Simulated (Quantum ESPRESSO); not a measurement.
# Band energies of LiPO2H2

```
CELL_PARAMETERS angstrom
      4.74692    -2.75588     0.00000
      4.74692     2.75588     0.00000
     -2.11829     0.00000     6.23973
ATOMIC_POSITIONS crystal
  H  0.64309 0.04669 0.41565
  H  0.35691 0.95331 0.58435
  H  0.95331 0.35691 0.58435
  H  0.04669 0.64309 0.41565
  Li 0.25030 0.74970 0.00000
  Li 0.74970 0.25030 0.00000
  O  0.91684 0.91684 0.14430
  O  0.08316 0.08316 0.85570
  O  0.64362 0.64362 0.15709
  O  0.35638 0.35638 0.84291
  P  0.81046 0.81046 0.27439
  P  0.18954 0.18954 0.72561
```

PBEsol (pw.x of Quantum ESPRESSO, ONCV potentials, scalar-relativistic); path ΓYFLI,I1ZF1,YX1,XΓN,MΓ; energies in eV from the valence-band maximum.

```
k (1/Å)  point  band 18  band 19  band 20  band 21  band 22  band 23  band 24  band 25
-------  -----  -------  -------  -------  -------  -------  -------  -------  -------
0.00         Γ    -1.07    -0.64    -0.48    -0.45    -0.01     5.47     5.57     6.68
0.41              -1.09    -0.66    -0.53    -0.32    -0.20     5.34     5.93     6.27
0.82              -0.96    -0.79    -0.70    -0.60    -0.06     5.40     5.87     6.37
1.02         Y    -0.94    -0.81    -0.67    -0.66    -0.04     5.32     6.12     6.49
1.24              -0.98    -0.72    -0.62    -0.61    -0.04     5.42     6.22     6.41
1.46         F    -1.07    -0.60    -0.58    -0.50    -0.06     5.48     6.13     6.47
1.67              -1.04    -0.66    -0.62    -0.61    -0.01     5.43     6.07     6.35
2.09              -0.93    -0.85    -0.69    -0.49    -0.15     5.51     5.94     6.28
2.31         L    -0.91    -0.88    -0.66    -0.32    -0.31     5.63     5.96     6.35
2.53              -0.97    -0.82    -0.64    -0.32    -0.32     5.98     6.19     6.42
2.76         I    -1.13    -0.71    -0.60    -0.31    -0.29     6.56     6.58     6.88
2.76        I1    -1.13    -0.71    -0.60    -0.31    -0.29     6.56     6.58     6.88
2.93              -1.18    -0.65    -0.54    -0.31    -0.24     6.38     6.49     7.29
3.27              -0.95    -0.68    -0.39    -0.34    -0.14     5.39     5.63     6.58
3.45         Z    -0.90    -0.71    -0.35    -0.35    -0.13     5.23     5.44     6.48
3.61              -0.92    -0.72    -0.42    -0.38    -0.12     5.23     5.61     6.27
3.94              -0.97    -0.80    -0.71    -0.50    -0.13     5.47     5.83     6.27
4.27              -0.96    -0.73    -0.61    -0.53    -0.10     5.52     6.27     6.37
4.44        F1    -1.07    -0.60    -0.58    -0.50    -0.06     5.48     6.13     6.47
4.44         Y    -0.94    -0.81    -0.67    -0.66    -0.04     5.32     6.12     6.49
4.55        X1    -0.95    -0.79    -0.69    -0.63    -0.05     5.41     6.15     6.54
4.55         X    -0.95    -0.79    -0.69    -0.63    -0.05     5.41     6.15     6.54
4.75              -1.05    -0.70    -0.68    -0.51    -0.12     5.97     6.45     6.71
5.16              -1.19    -0.58    -0.56    -0.32    -0.21     6.33     6.37     7.03
5.58         Γ    -1.07    -0.64    -0.48    -0.45    -0.01     5.47     5.57     6.68
5.96              -1.17    -0.60    -0.56    -0.29    -0.20     5.83     6.19     6.74
6.34         N    -1.18    -0.76    -0.59    -0.41    -0.16     6.52     6.53     7.09
6.34         M    -1.15    -0.67    -0.58    -0.37    -0.19     6.73     6.78     7.07
6.51              -1.17    -0.63    -0.57    -0.38    -0.17     6.44     6.69     6.84
7.01         Γ    -1.07    -0.64    -0.48    -0.45    -0.01     5.47     5.57     6.68
```

The PBEsol gap is indirect, 5.23 eV, from Γ to Z; the smallest direct gap is 5.35 eV.

Geometry of the Materials Project entry, not relaxed at this level.

The distance between layers or molecules is the database entry's, not relaxed here. Functionals without dispersion can leave it too large, which widens gaps and weakens the response across layers: the numbers belong to this cell.
